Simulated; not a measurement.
A distorted cell of HfSi2 (C49 type, space group Cmcm):

```xyz
6
Lattice="1.8251 -7.1755 0.0000 1.8251 7.1755 0.0000 0.0000 0.0000 3.6352" Properties=species:S:1:pos:R:3 pbc="T T T"
Si     1.8251    -6.3829     2.7264
Si     1.8251     6.3829     0.9088
Si     1.8251     3.5897     2.7264
Si     1.8251    -3.5897     0.9088
Hf     1.8251    -1.5033     2.7264
Hf     1.6651     1.5033     0.9088
```

These are PBEsol (plane waves to 420 eV, PAW, scalar-relativistic) values and carry that method's errors. k mesh 11×11×10 (Γ-centred), Fermi-Dirac smearing 0.05 eV. E stands for the smeared free energy. Stress and pressure are positive under compression. With partly filled bands, energies and forces of such displacements shift with the k mesh and the smearing. HfSi2 is run without spin polarisation. HfSi2 was relaxed with its symmetry unable to fall. Relaxed HfSi2 has the space group of a phase filed in the COD or a table of measured cells, and wasn't matched to it further. Spin-orbit coupling is left out, though Hf is heavy. The PAW data are the program's earlier set.

**Question.** Predict the force on every atom, in eV/Å.

**Answer.** 
```
atom      Fx      Fy     Fz
----  ------  ------  -----
Si1   -1.377  -0.159  0.000
Si2   -0.220  -0.020  0.000
Si3   -0.156   0.013  0.000
Si4   -0.332   0.090  0.000
Hf5   -0.120   0.009  0.000
Hf6    2.204   0.067  0.000
```

**Question.** What is the stress tensor (GPa)?

**Answer.** 
```
    0.9      0.4      0.0
    0.4      0.6      0.0
    0.0      0.0      0.9
```
The pressure, a third of the trace, is 0.8 GPa.

**Question.** In it atom 6 sits (-0.160, 0.000, 0.000) Å away from its relaxed site. What is its energy relative to the relaxed cell?

**Answer.** 176 meV/cell.

(For displaced atoms, the force is minus the slope of the energy, and its curvature is a force constant, which sets phonon frequencies.)
